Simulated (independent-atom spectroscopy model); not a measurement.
## Cs₃Mo₂Cl₉: electron backscattering and penetration

Material: Cs₃Mo₂Cl₉, density 3.563 g/cm³ (from a DFT-relaxed cell). Simulated by single-scattering Monte Carlo in a thick homogeneous target (6000 tracks per energy, so values carry statistical noise): Dirac partial-wave elastic cross sections of free atoms and continuous slowing down by the Joy-Luo formula, without straggling or secondary electrons. Tracks are followed down to 3 % of the beam energy or 100 eV, whichever is larger.

Beam tilt 60° from the normal.

```
beam (keV)  backscatter coefficient  mean exit energy / beam energy  depth holding 99 % of tracks (nm)  median deposition depth (nm)  radius holding 90 % of exits (nm)
         2                     0.48                            0.73                                 66                            15                                 40
        20                     0.53                            0.80                               2400                           640                               1400
        30                     0.54                            0.80                               4600                          1200                               2700
```

Run: 1.4 s of CPU time on 1 thread of Intel(R) Xeon(R) Processor @ 2.60GHz (shared host), peak memory 0.87 GiB.
